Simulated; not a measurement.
ZnF2:
```
CELL_PARAMETERS angstrom
      4.63019     0.00000     0.00000
      0.00000     4.63019     0.00000
      0.00000     0.00000     3.08824
ATOMIC_POSITIONS crystal
  Zn 0.00000 0.00000 0.00000
  Zn 0.50000 0.50000 0.50000
  F  0.30329 0.30329 0.00000
  F  0.19671 0.80329 0.50000
  F  0.69671 0.69671 0.00000
  F  0.80329 0.19671 0.50000
```

Relaxed with LDA. Special points in fractions of this cell's reciprocal vectors: Γ (0.000, 0.000, 0.000); X (0.000, 0.500, 0.000); M (0.500, 0.500, 0.000); Z (0.000, 0.000, 0.500); R (0.000, 0.500, 0.500); A (0.500, 0.500, 0.500).

### Question
List the band energies nearest the valence-band maximum at these points for the unnamed program at the LDA level (PAW).

### Answer
In eV from the valence-band maximum; about four levels below and three above (degenerate sets whole), none deeper than 8.9 eV; points with the same levels are listed once.

| k | below | above |
|---|---|---|
| Γ | -1.35 -0.38 -0.38 0.00 | 3.45 9.44 9.44 |
| X | -0.70 -0.70 -0.49 -0.49 | 6.13 6.13 10.38 10.38 |
| M | -1.39 -1.39 -0.41 -0.41 | 7.15 7.15 9.02 9.02 |
| Z | -1.39 -1.39 -1.34 -1.34 | 8.36 8.36 11.89 11.89 |
| R | -1.47 -1.47 -0.07 -0.07 | 8.93 8.93 10.23 10.23 |
| A | -1.33 -1.33 -0.86 -0.86 | 8.19 8.19 11.23 11.23 |

Space group P4_2/mnm (rutile). The LDA relaxation kept the symmetry of its start.

Potentials: the later of the program's two PAW sets.
